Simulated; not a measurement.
Formation energy of PaMnSi (BaPtSb-type structure)

Level of theory: DFT, PBEsol, scalar-relativistic, collinear spin; plane waves to 420 eV with PAW datasets, Γ-centred 8×8×10 mesh, 0.05 eV Gaussian smearing. The datasets are the program's generated set soft_2.

The cell came from substitution into a structure type; whether the compound takes it is for experiment to say.

Symmetry: P-6m2, No. 187, hexagonal system. Conventional cell: a = 4.169 Å, b = 4.169 Å, c = 3.365 Å, α = 90.00°, β = 90.00°, γ = 120.00°. Around Pa (site symmetry -6m2) lie 6 Si at 2.94 Å and 6 Mn at 2.94 Å and 2 Pa at 3.37 Å. Around Mn (site symmetry -6m2) lie 3 Si at 2.41 Å. Si (site symmetry -6m2) has 3 Mn at 2.41 Å as nearest neighbours. (Neighbours are counted to 15 % beyond the shortest distance.)

The elements were computed in their standard states with the same datasets, cutoff and functional (metals past bismuth relaxed, though not below 94.5 % of their measured volumes, the rest of the way estimated from pressure and bulk modulus). The compound's run is ferromagnetic, with site spin moments Pa -0.10; Mn 1.08 μB. Absolute energies hang on the potentials; compare differences alone.

Energy of the relaxed cell (3 atoms, smearing extrapolated to zero): -17958.286 eV. Elements, in eV/atom: Pa -13466.883, Mn -3868.825, Si -621.493.

Problem. What is the formation energy?

Solution. [-17958.286 − (1 × -13466.883 + 1 × -3868.825 + 1 × -621.493)] / 3 = -0.36 eV/atom, or -35 kJ per mole of atoms.

The value is for 0 K, without zero-point energy. A negative value shows stability against the elements alone, not against other compounds or structures.

Scalar-relativistic only: spin–orbit splittings of the heavy atoms' levels are missing. The run wasn't fully tested for a lower electronic state. Site moments are of spin, integrated over atomic spheres.

A run of the calculation behind this (3 atoms in its input, 2 SCF iterations) took 27 s of wall time on 4 threads of Arm Neoverse V1, with a peak memory of 0.61 GiB. Command: `dft run input.yaml --threads 4 --pin off --max-ram 4096MiB --backend cpu --events-out ev --progress --plain --runs-dir out`. The host was shared, and the program was a development build.
